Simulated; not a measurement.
A: WSi2 (MoSi2 type, space group I4/mmm), a = b = 3.229 Å, c = 7.867 Å, α = β = γ = 90.00°
B: BiRh (NiAs type), a = 4.1748 Å, b = 4.1748 Å, c = 5.7240 Å, α = 90.00°, β = 90.00°, γ = 120.00°
C: Sn (beta-Sn type, space group I4_1/amd), a = 5.9470 Å, b = 5.9470 Å, c = 3.2123 Å, α = 90.00°, β = 90.00°, γ = 90.00°
D: TiH2 (space group I4/mmm), a = b = 3.1986 Å, c = 4.2178 Å, α = β = γ = 90.00°

Scan: energy against volume (even scaling of the relaxed cell, symmetry kept). All come from one method, each on a k mesh of its own. All were relaxed with their symmetry unable to fall. BiRh is run without spin polarisation. Spin-orbit coupling is left out. This is one of several known forms of TiH2; the measured ambient cells at hand have space group No. 225. TiH2 is run without spin polarisation. WSi2 is run without spin polarisation.

Task: Put the candidates in order of bulk modulus at fixed cell shape (fitted), highest first, for PBE (plane waves to 420 eV, PAW, scalar-relativistic).

Result: A (218 GPa), D (141 GPa), B (113 GPa), C (47.5 GPa)

(Under strain, the slope of the energy per volume gives the stress and its curvature an elastic modulus.)
